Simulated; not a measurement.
**SrLu2O6, settings compared**

input.yaml:

```yaml
crystal:
  lattice:
    - [2.630619, 4.556364, 0.0]
    - [-2.630619, 4.556364, 0.0]
    - [0.0, 0.0, 5.354541]
  atoms:
    - { symbol: Sr, position: [0.0, 0.0, 0.0] }
    - { symbol: Lu, position: [0.33333, 0.33334, 0.5] }
    - { symbol: Lu, position: [0.66667, 0.66666, 0.5] }
    - { symbol: O, position: [0.3798, 0.6202, 0.3035] }
    - { symbol: O, position: [0.0, 0.3798, 0.3035] }
    - { symbol: O, position: [0.6202, 0.0, 0.3035] }
    - { symbol: O, position: [0.0, 0.6202, 0.6965] }
    - { symbol: O, position: [0.6202, 0.3798, 0.6965] }
    - { symbol: O, position: [0.3798, 0.0, 0.6965] }
  symmetry: { tolerance: 0.0003 }
kpoints:
  mp_grid: { grid: [4, 4, 4], shift: [0, 0, 0] }
magnetization:
  spin_polarized: false
scf:
  occupations: { method: fermi_dirac }
hamiltonian:
  pseudopotentials: { kind: paw }
  xc: r2scan
basis:
  ecutwfc: 500
output:
  forces: true
  stress: true
  eigenvalues: true
  write_density: true
  write_potential: true
  elf: true
  volumetric_format: npy
```

Run with:

```bash
dft run input.yaml --threads 1 --pin off --max-ram 2560MiB --backend cpu --events-out ev --progress --plain --runs-dir out
```

Origin of the cell: a known structure type with other elements, at an estimated volume, so it need not be a known compound.

The smearing width isn't typed, so it takes its default of 0.1 eV.

Output of this run (shortened):

```
Warning: the atoms were moved onto the symmetric positions of the space group found under crystal.symmetry.tolerance 3.0e-4 (fractional; no operation is sought that the atoms, as they stand i […]
Pseudopotentials: kind: paw
Pseudopotential: Sr, paw, valence charge 10, recommended cutoff 500 eV (meta_gga), Sr.paw
Pseudopotential: Lu, paw, valence charge 25, recommended cutoff 500 eV (meta_gga), Lu.paw
Pseudopotential: O, paw, valence charge 6, recommended cutoff 500 eV (meta_gga), O.paw
Functional definition: r2SCAN
  exchange = r2scan_x(k0 = k0, k1 = k1, a1 = a1)
  correlation = r2scan_c
Crystal: 9 atoms, lattice volume = 128.360 Å³
Basis set: ecut = 500 eV, 3271 PW (Γ), exchange–correlation on 160×160×160 points (64 copies of the dense FFT grid, shifted against one another)
Bands: 58, of which v1, the nominal top of the filled ones, is band 48 counted from 1 (47 counted from 0)
[… 12 lines left out …]
Initial density: superposition of atomic densities (neutral atoms: chi_scale 0, normalization atom), corrected by the library's trained network
Functional: x = r2scan, c = r2scan; τ floored in thin density (d = 2e-4 eV/Å³)
SCF iter   1: F=—  HF=-36455.097597 eV  Δρ=5.39e-2  dr2=3.05e0  dr2_τ=9.16e-1  defer=19
SCF iter   2: F=—  HF=-36455.546394 eV  Δρ=5.80e-2  dr2=3.98e0  dr2_τ=6.42e-2  defer=38
SCF iter   3: F=—  HF=-36455.593631 eV  Δρ=6.11e-2  dr2=4.39e0  dr2_τ=6.63e-2  defer=38
SCF iter   4: F=—  HF=-36455.641271 eV  Δρ=6.07e-2  dr2=3.93e0  dr2_τ=2.24e-2  defer=38
SCF iter   5: F=—  HF=-36455.101257 eV  Δρ=4.05e-3  dr2=9.64e-3  dr2_τ=7.64e-3  defer=37
SCF iter   6: F=—  HF=-36455.110649 eV  Δρ=2.12e-3  dr2=3.37e-3  dr2_τ=6.00e-4  defer=33
SCF iter   7: F=—  HF=-36455.112192 eV  Δρ=7.62e-4  dr2=4.62e-4  dr2_τ=8.56e-5  defer=33
SCF iter   8: F=—  HF=-36455.112380 eV  Δρ=1.71e-4  dr2=3.74e-5  dr2_τ=1.14e-5  defer=33
SCF iter   9: F=—  HF=-36455.112392 eV  Δρ=5.86e-5  dr2=3.28e-6  dr2_τ=3.61e-6  defer=33
SCF iter  10: F=—  HF=-36455.112392 eV  Δρ=3.41e-5  dr2=1.15e-6  dr2_τ=7.10e-8  defer=33
SCF iter  11: F=-36455.112392 eV  HF=-36455.112392 eV  Δρ=5.13e-6  dr2=3.77e-8  dr2_τ=1.81e-9
SCF 1 converged in 11 iterations: F = -36455.112392 eV  dr2 = 3.77e-8
SCF converged after 11 iterations
Free energy (F): -36455.112392 eV
Harris-Foulkes:  -36455.112392 eV  (|F-HF|=3.73e-8)
Internal energy: -36454.747127 eV  (E = F + TS)
E sigma→0 (E₀):  -36454.929759 eV
Entropy (-TS):   -0.365265 eV (-40.585 meV/atom)
Fermi energy:    7.599639 eV
--- Per-component energies (eV) ---
  E_band       = -293.167737
  E_kinetic    = 2205.442606
  E_local      = -20532.146290  (includes V_loc(G=0)·N_el)
  E_nonlocal   = 1577.042727
  E_hartree    = 8655.622455
  E_xc         = -1054.481035
  E_vxc        = -1429.162524  (∫ρ·V_xc dr)
  E_paw        = -18421.728341  (= ΣΔE_a)
  E_vpaw       = 489.099383  (= ΣTr[D̂ρ^β])
  E_aug_tail   = 0.006101  (compensation charges beyond the density's cutoff)
  E_vtau       = 85.273810  (kinetic-family band-sum trace: ∫τ·v_τ [+ j·A + Jᵃ·Aᵃ] dr)
  E_ewald      = -8885.522714
  E_core_change = 1.017364  (= ΣΔE_core)
  E_smearing   = -0.365265  (= −TS)
  Σ components = -36455.112392   (vs F -36455.112392, Δ=0.00e0)
--- Forces (eV/Å), atoms counted from 1 ---
  atom   1  Sr    -0.000000     0.000000     0.000000
[… 3 lines left out …]
  atom   5  O      0.912010    -1.579648    -3.521573
  atom   6  O      0.912010     1.579648    -3.521573
  atom   7  O     -0.912010     1.579648     3.521573
  atom   8  O      1.824021     0.000000     3.521573
  atom   9  O     -0.912010    -1.579648     3.521573
  max |Σ_I F_I| component: 1.33e-15 eV/Å
--- Stress (GPa, compression-positive) ---
       34.344705       0.000000       0.000000
        0.000000      34.344705       0.000000
        0.000000       0.000000      25.223795
  P = ⅓ Tr σ = 31.3044 GPa (313.044 kbar)
```

The same input was run again with these changes:

1. `scf.occupations.method` fermi_dirac → cold; `scf.occupations.width` default → 0.2
2. `scf.initial_density.chi_scale` default → 0.3
3. `kpoints.mp_grid.shift` [0, 0, 0] → [0.5, 0.5, 0.5]; `kpoints.mp_grid.grid` [4, 4, 4] → [6, 6, 6]; `scf.lower_state_search` default → "off"
4. `crystal.atoms` misspelt as atomss; `scf.max_iter` default → 80

```json
{"run": "base", "end": "converged", "SCF iterations": "11", "P (GPa)": "31.30", "max force component (eV/Å)": "3.522", "moment (μB)": "–", "ΔE(σ→0) (meV/atom)": "0"}
{"run": "1", "end": "converged", "SCF iterations": "11", "P (GPa)": "31.09", "max force component (eV/Å)": "3.507", "moment (μB)": "–", "ΔE(σ→0) (meV/atom)": "1.42"}
{"run": "2", "end": "converged", "SCF iterations": "13", "P (GPa)": "31.31", "max force component (eV/Å)": "3.522", "moment (μB)": "–", "ΔE(σ→0) (meV/atom)": "0.00"}
{"run": "3", "end": "converged", "SCF iterations": "11", "P (GPa)": "31.31", "max force component (eV/Å)": "3.521", "moment (μB)": "–", "ΔE(σ→0) (meV/atom)": "-0.09"}
{"run": "4", "end": "input refused", "SCF iterations": "0", "P (GPa)": "–", "max force component (eV/Å)": "–", "moment (μB)": "–", "ΔE(σ→0) (meV/atom)": "–"}
```

Energies are compared only where functional, datasets, charge and starting cell are the same.


Caveats of the base run: no spin, though holes on the anions or broken bonds may carry moments; no spin-orbit coupling, though heavy elements are present; the given cell is far from equilibrium, with atoms too close or a volume far off; the k mesh is coarse if the cell is a metal.

Run 1: wide smearing.
Run 3: the k mesh keeps only part of the crystal's symmetry.

The base run ran for 12 s of wall time on 1 CPU thread(s) of a shared host, from the program's own first density.
